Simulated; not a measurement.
## AlIn2N3 in 7 trial structures

AlIn2N3 was placed in 7 structures, borrowed from other compounds or built from prototypes, and relaxed with PBEsol and then r2SCAN+rVV10 in a PAW code, symmetry kept. Energies are static, from a final single point; gaps are the least over its mesh and special points. Simulated, non-magnetic, generated structures, which need not be known phases.

| start | ends in | volume (Å³/atom) | energy, r2SCAN+rVV10 (meV/atom) | gap, r2SCAN+rVV10 (eV) | shaken (PBEsol) |
| --- | --- | --- | --- | --- | --- |
| YB2Ru3 type (No. 191) | P6/mmm | 14.73 | 1613 | metal | falls 1533 meV |
| SrCu2O3 type (No. 65) | Cmmm | 14.88 | 1043 | metal | falls 777 meV |
| CeAl2Cu3 type (No. 65) | Cmmm | 14.36 | 1124 | metal | falls 832 meV |
| MnCd2Te3 type (No. 156) | P3m1 | 13.72 | 0 | 0.66 | returns (6 atoms) |
| LaAl2Cu3 type (No. 65) | Cmmm | 14.36 | 1124 | metal | falls 832 meV |
| CaSm2S3 type (No. 164) | P-3m1 | 11.08 | 156 | 1.69 | returns (6 atoms) |
| NaPr2Se3 type (No. 71) | Immm | 11.18 | 184 | 1.43 | falls 28 meV |

Energies count from the lowest cell; the last column tells what a randomly displaced small cell does when relaxed without symmetry, which tests only the distortions that fit it.

Of the symmetric cells the lowest is the one started from MnCd2Te3 type (No. 156), which ends in P3m1 (No. 156), 156 meV an atom below the next (CaSm2S3 type (No. 164)). Other structures, not tried here, could lie lower.

The start from CeAl2Cu3 type (No. 65) relaxes into the same structure as LaAl2Cu3 type (No. 65). The cells shaken are PBEsol's, whose volumes can differ from those tabled by ten per cent. The falls are PBEsol's, in meV an atom on the shaken cell's own mesh; a cell that falls isn't a minimum, and its place in the table may change once it distorts.

The cells in order of energy (the first three):
- MnCd2Te3 type (No. 156): P3m1, 13.72 Å³ an atom. Al is surrounded by 4 N at 1.86–2.02 Å; In is surrounded by 4 N at 2.11–2.14 Å; In is surrounded by 4 N at 2.12–2.18 Å; N is surrounded by 4 In at 2.12–2.14 Å; N is surrounded by 3 Al at 2.02 Å and 1 In at 2.18 Å; N is surrounded by 1 Al at 1.86 Å and 3 In at 2.11 Å.
- CaSm2S3 type (No. 164): P-3m1, 11.08 Å³ an atom. Al has 6 N at 2.12 Å; In has 6 N at 2.28–2.30 Å; N has 3 Al at 2.12 Å and 3 In at 2.30 Å; N has 6 In at 2.28 Å.
- NaPr2Se3 type (No. 71): Immm, 11.18 Å³ an atom. Around Al lie 6 N at 2.10–2.26 Å; around In lie 6 N at 2.22–2.36 Å; around N lie 4 In at 2.22 Å and 2 Al at 2.26 Å; around N lie 2 Al at 2.10 Å and 4 In at 2.26–2.36 Å.

The lowest symmetric cell:
```
Al In N
1.0
     3.37013    0.00000    0.00000
    -1.68507    2.91862    0.00000
     0.00000    0.00000    8.36861
Al In N
1 2 3
Direct
  0.33333 0.66667 0.67014
  0.00000 0.00000 0.99065
  0.66667 0.33333 0.34541
  0.00000 0.00000 0.24580
  0.66667 0.33333 0.60612
  0.33333 0.66667 0.89187
```

No spin-orbit coupling is included; it can move band edges with weight on the heavy atoms by tenths of an eV.

Wall time of the runs with 6 atoms in the input: r2SCAN+rVV10 single point (7 runs), 12 to 34 s each; PBEsol relaxation (14 runs), 19 s to 6 min each; r2SCAN+rVV10 relaxation (7 runs), 28 s to 1.8 min each. They ran on 2 threads of various AMD EPYC, Arm Neoverse and Intel Xeon processors. Launch command: `dft run input.yaml --threads 2 --pin off --max-ram 2211MiB --backend cpu --events-out ev --progress --plain --runs-dir out`. The times give a sense of scale, and aren't a controlled comparison. The hosts were shared with other jobs. The program was a development build.
